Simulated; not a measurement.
With DFT-PBE with PAW potentials, BAsO$_{4}$ in the tetragonal phase (I-4; B on 2d, As on 2a, O on 8g) relaxes to a = 4.576 Å, c = 6.863 Å. B has 4 nearest neighbours from 1.48 Å (tetrahedral); As has 4 nearest neighbours from 1.71 Å (tetrahedral). Against the elements it lies at -1.65 eV/atom, with no fitted shifts.

It is gapped at this level: 4.45 eV (indirect). The valence maximum lies at M and the conduction minimum at Γ.

The workflow started from a Materials Project entry (that database holds measured and hypothetical structures alike); the Crystallography Open Database files this formula in space group No. 82, but the cells were not matched. Its standing as an ambient phase is unchecked. Symmetry was held in the PBE relaxation; whether a distortion lowers the energy is not shown. The references are the lowest solids computed at this level, not always the standard phases (solids in place of the gases). Scalar-relativistic: spin–orbit coupling is off unless named, which matters more the heavier the elements.

Potentials: the earlier of the program's two PAW sets.
